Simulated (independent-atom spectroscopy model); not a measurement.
Simulated: specular X-ray reflectivity by Parratt recursion with Névot-Croce roughness and Henke factors; no beam divergence or background; θ is the grazing angle of incidence, not 2θ. Photon energy 6930.3 eV (λ = 1.7890 Å).

Question: A film of W lies on SrTiO₃ (density 5.12 g/cm³, roughness 0.2 nm). What thickness, density and surface roughness give this curve?

| θ (°) | log₁₀ R |
| --- | --- |
| 0.1 | -0.01 |
| 0.15 | -0.02 |
| 0.2 | -0.03 |
| 0.25 | -0.04 |
| 0.3 | -0.05 |
| 0.35 | -0.06 |
| 0.4 | -0.08 |
| 0.45 | -0.09 |
| 0.5 | -0.12 |
| 0.55 | -0.16 |
| 0.6 | -0.24 |
| 0.65 | -0.42 |
| 0.7 | -0.92 |
| 0.75 | -1.26 |
| 0.8 | -1.08 |
| 0.85 | -1.20 |
| 0.9 | -1.64 |
| 0.95 | -2.34 |
| 1 | -2.04 |
| 1.05 | -1.76 |
| 1.1 | -1.78 |
| 1.15 | -2.02 |
| 1.2 | -2.59 |
| 1.25 | -3.32 |
| 1.3 | -2.64 |
| 1.35 | -2.34 |
| 1.4 | -2.32 |
| 1.45 | -2.51 |
| 1.5 | -2.98 |
| 1.55 | -4.15 |
| 1.6 | -3.46 |
| 1.65 | -2.94 |
| 1.7 | -2.80 |
| 1.75 | -2.87 |
| 1.8 | -3.16 |
| 1.85 | -3.83 |
| 1.9 | -5.20 |
| 1.95 | -3.67 |
| 2 | -3.32 |
| 2.05 | -3.24 |
| 2.1 | -3.36 |
| 2.15 | -3.70 |
| 2.2 | -4.48 |
| 2.25 | -4.75 |
| 2.3 | -3.96 |
| 2.35 | -3.69 |
| 2.4 | -3.65 |
| 2.45 | -3.79 |
| 2.5 | -4.14 |
| 2.55 | -4.76 |
| 2.6 | -4.73 |
| 2.65 | -4.25 |
| 2.7 | -4.05 |
| 2.75 | -4.03 |
| 2.8 | -4.17 |
| 2.85 | -4.48 |
| 2.9 | -4.87 |
| 2.95 | -4.82 |
| 3 | -4.53 |
| 3.05 | -4.38 |

Answer: The curve was made with thickness 14.4 nm, density 18.74 g/cm³ and roughness 0.52 nm. In a fit the fringe spacing fixes the thickness, the fringe contrast, and the critical angle where the film's is the higher one, the density, and the decay at high angle the roughness. Three successive clear minima on this grid, from 2.25° to 2.9°, give λ/(2Δsin θ) ≈ 16 nm without a refraction correction.
